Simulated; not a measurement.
**How far is this Sn2O3 from the hull?**

Theory: DFT PBE, scalar-relativistic, plane waves, PAW. All cells share a 420 eV cutoff and Γ-centred k meshes spaced at most about 0.3 Å⁻¹ (2π included). No spin polarisation.

The zero of energy is the elements' standard structures at the same level (O₂ as a molecule); no fitted shifts are applied. The references include grey tin.

These are static total energies at zero pressure. Weakly bound directions are ill-defined at this level, which has no dispersion term (SnO P4/nmm).

The competitors are the elements and 5 reference phases of this chemical system (from databases or known types: Sn2O, Sn3O, Sn3O4, SnO, SnO2), relaxed at the same level; other known phases may be missing.

The candidate was reached from: Tl2F3 type (Pm-3m).

```cif
data_structure
_symmetry_space_group_name_H-M 'P 1'
_symmetry_Int_Tables_number 1
_cell_length_a 4.1049
_cell_length_b 4.1049
_cell_length_c 4.1049
_cell_angle_alpha 90.000
_cell_angle_beta 90.000
_cell_angle_gamma 90.000
_cell_volume 69.17
loop_
_atom_site_label
_atom_site_type_symbol
_atom_site_fract_x
_atom_site_fract_y
_atom_site_fract_z
_atom_site_occupancy
Sn1 Sn 0.50000 0.50000 0.50000 1
Sn2 Sn 0.00000 0.00000 0.00000 1
O1 O 0.50000 0.00000 0.00000 1
O2 O 0.00000 0.50000 0.00000 1
O3 O 0.00000 0.00000 0.50000 1
```

Question: Into what would it decompose?

Answer: Its formation energy is -1.204 eV/atom. The lowest competing mixture at this composition is this:

| phase | space group | source | share of atoms | ΔE_f (eV/atom) |
| --- | --- | --- | --- | --- |
| SnO2 | P4_2/mnm (No. 136) | Materials Project | 0.6000 | -1.612 |
| SnO | P4/nmm (No. 129) | COD | 0.4000 | -1.261 |

The mixture lies at -1.472 eV/atom, and the candidate lies 0.27 eV/atom above it. The candidate matches no cell in the subsets of the Crystallography Open Database and the Materials Project at hand. A phase this far over the hull is unlikely to be made. Shaken at random and relaxed again it fell by 111 meV/atom, so it probably isn't a firm minimum.
